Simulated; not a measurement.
Relaxation of Al₂Si

Method: DFT PBEsol, scalar-relativistic, plane waves, PAW. Run with 420 eV cutoff, 10×10×10 k-mesh, Gaussian smearing of 0.10 eV, no spin polarisation.

What was changed in Al2Ru: Ru → Si on all its sites, cell and atoms relaxed.

Command:

```bash
dft run input.yaml --threads 1 --pin off --max-ram 2560MiB --backend cpu --events-out ev --progress --plain --runs-dir out
```

Input:

```yaml
crystal:
  lattice:
    - [0.0, 4.1127823832, 4.6583673758]
    - [2.4384131773, 0.0, 4.6583673758]
    - [2.4384131773, 4.1127823832, 0.0]
  atoms:
    - { symbol: Al, position: [0.0797363366, 0.4202636634, 0.0797363366] }
    - { symbol: Al, position: [0.4202636634, 0.0797363366, 0.4202636634] }
    - { symbol: Al, position: [0.1702636634, 0.8297363366, 0.1702636634] }
    - { symbol: Al, position: [0.8297363366, 0.1702636634, 0.8297363366] }
    - { symbol: Si, position: [0.75, 0.75, 0.75] }
    - { symbol: Si, position: [0.5, 0.5, 0.5] }
basis:
  ecutwfc: 420
kpoints:
  mp_grid: { grid: [10, 10, 10] }
hamiltonian:
  xc: pbesol
scf:
  occupations: { method: gaussian, width: 0.1 }
output:
  forces: true
  stress: true
  eigenvalues: true
relax:
  adjacent_minimum: "off"
  f_tol: 0.01
  max_steps: 60
  cell: { stress_tol: 0.1 }
```

F is the free energy. Steps run on the plane waves of an earlier cell, but the last one, and at times one on the way, on a freshly chosen basis, so a repeated geometry can differ a little in energy.

Steps:

| step | F − F(1) (eV) | largest force component (eV/Å) | V (Å³/atom) | P (GPa) |
| --- | --- | --- | --- | --- |
| 1 | 0.0000 | 0.004 | 15.572 | -0.04 |
| 2 | -0.0014 | 0.008 | 15.561 | 0.02 |
| 3 | 0.0046 | 0.023 | 15.626 | -0.18 |
| 4 | -0.0028 | 0.001 | 15.565 | 0.02 |
| 5 | -0.0028 | 0.001 | 15.566 | 0.01 |
| 6 | -0.0029 | 0.001 | 15.566 | 0.01 |

Relaxed structure:

```yaml
crystal:
  lattice:
    - [0.00000, 4.07409, 4.66348]
    - [2.45790, 0.00000, 4.66348]
    - [2.45790, 4.07409, 0.00000]
  atoms:
    - { symbol: Al, position: [0.07959, 0.42041, 0.07959] }
    - { symbol: Al, position: [0.42041, 0.07959, 0.42041] }
    - { symbol: Al, position: [0.17041, 0.82959, 0.17041] }
    - { symbol: Al, position: [0.82959, 0.17041, 0.82959] }
    - { symbol: Si, position: [0.75000, 0.75000, 0.75000] }
    - { symbol: Si, position: [0.50000, 0.50000, 0.50000] }
```

It takes space group Fddd (No. 70, orthorhombic). The conventional cell has a = 4.916 Å, b = 8.148 Å, c = 9.327 Å, α = 90.00°, β = 90.00°, γ = 90.00°. Al (site symmetry 2) is surrounded by 5 Si at 2.69 to 2.82 Å and 5 Al at 2.74 to 2.78 Å. Si (site symmetry 222) has 10 Al at 2.69 to 2.82 Å as nearest neighbours.

The run converged. It took 2.5 min on 1 thread of Intel(R) Xeon(R) Platinum 8259CL CPU @ 2.50GHz (Skylake/Cascade Lake), with other jobs on the host, peak memory 0.6 GiB.